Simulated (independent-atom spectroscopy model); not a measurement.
Simulated: angle-resolved photoelectron peak ratio of a uniform film on a substrate, with effective attenuation lengths from TPP-2M inelastic mean free paths (nominal band gaps) corrected for elastic scattering by the single-scattering albedo, Dirac-Hartree-Slater cross sections, magic-angle geometry in the dipole approximation. Angles are from the surface normal. Film CuO (5.86 g/cm³) on Al₂O₃ (3.95 g/cm³), photon energy 1486.7 eV, peaks Cu 2p3/2 (film) and Al 2s (substrate).

Attenuation lengths: 0.967 nm for the film peak in the film, 2.06 nm for the substrate peak in the film and 2.81 nm in the substrate.

Task: The model is R = R∞·[1 − exp(−d/(L_f cos θ))]/exp(−d/(L_s cos θ)), with L_f and L_s the lengths of the film and substrate peaks in the film, and R∞ = 7.205 the ratio of the two bulk signals. How thick is the film?

```
emission angle (°)  film/substrate ratio
                 0                  2.89
                10                  2.93
                20                  3.07
                30                  3.34
                40                  3.77
                45                  4.09
                50                  4.51
                55                  5.06
```

Result: d = 0.39 nm. At normal emission 1 − exp(−d/L_f) = 0.332 and exp(−d/L_s) = 0.828, which gives R ≈ 2.89.
